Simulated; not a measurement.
## How far is this BaH4 from the hull?

Theory: DFT PBE, scalar-relativistic, plane waves, PAW. Settings: cutoff 420 eV, Γ-centred meshes spaced at most about 0.3 Å⁻¹ (2π included), Gaussian smearing. No spin polarisation.

Energies over the elements count from the elements' standard structures at the same level (H₂ as a molecule), with no fitted energy shifts.

These are static total energies at zero pressure. With hydrogen, zero-point motion can shift formation energies by some tens of meV/atom.

The competitors are the elements and 1 reference phase of this chemical system (from databases or known types: BaH2), relaxed at the same level; other known phases may be missing.

The candidate was reached from: SrAl4 type (I4/mmm).

Space group I4/mmm (No. 139). a = 4.363 Å, b = 4.363 Å, c = 6.751 Å, α = 90.00°, β = 90.00°, γ = 90.00°
```csv
atom,site,symmetry,x,y,z
Ba,2a,4/mmm,0.0000,0.0000,0.0000
H,4d,-4m2,0.5000,0.0000,0.2500
H,4e,4mm,0.0000,0.0000,0.4433
```

Question: Into what would it decompose?

Answer: Its formation energy is -0.280 eV/atom. The lowest competing mixture at this composition is this:

```tsv
phase	space group	source	share of atoms	ΔE_f (eV/atom)
H₂ gas	-	element	0.4000	0.000
BaH2	Pnma (No. 62)	Materials Project	0.6000	-0.511
```

The mixture lies at -0.307 eV/atom, and the candidate lies 27 meV/atom above it. The candidate matches no cell in the subsets of the Crystallography Open Database and the Materials Project at hand. At finite temperature the entropy of the gas favours decomposition further. It holds H–H pairs as short as in free H₂ molecules (shortest 0.77 Å).
